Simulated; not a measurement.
In the unnamed program at the r²SCAN level (PAW), Li in the 9R (Sm type) structure (R-3m) relaxes to a = 3.095 Å, c = 22.771 Å. Li on 6c has 12 nearest neighbours from 3.10 Å (anticuboctahedral); Li on 3a has 12 nearest neighbours from 3.10 Å (cuboctahedral).

Electronic character: metallic (no gap).

An equation-of-state fit gives a bulk modulus of 13.0 GPa. The relaxed-ion elastic constants in GPa are C11 = 20.5, C12 = 12.0, C13 = 6.3, C14 = 1.4, C33 = 26.7, C44 = 4.8. The elastic constants imply a Debye temperature near 369 K. The highest mode at Γ lies at 283 cm⁻¹.

The first step of the workflow began from a Materials Project structure, measured or hypothetical; the Crystallography Open Database files this formula in space group No. 166, but the cells were not matched. It is not the phase usual at ambient conditions (space group No. 229). The r²SCAN relaxation kept the symmetry of its start; of distortions, only those at the zone centre were tested. As this level gives no gap, shear constants depend on the k-mesh and smearing (Fermi–Dirac, 0.1 eV here). As this level gives no gap, phonon frequencies hold no LO–TO term and depend on the k-mesh and smearing (Fermi–Dirac, 0.1 eV here). Axis ratios of metals converge slowly with the k-mesh, so a and c are less sure than the volume.

Potentials: the later of the program's two PAW sets.
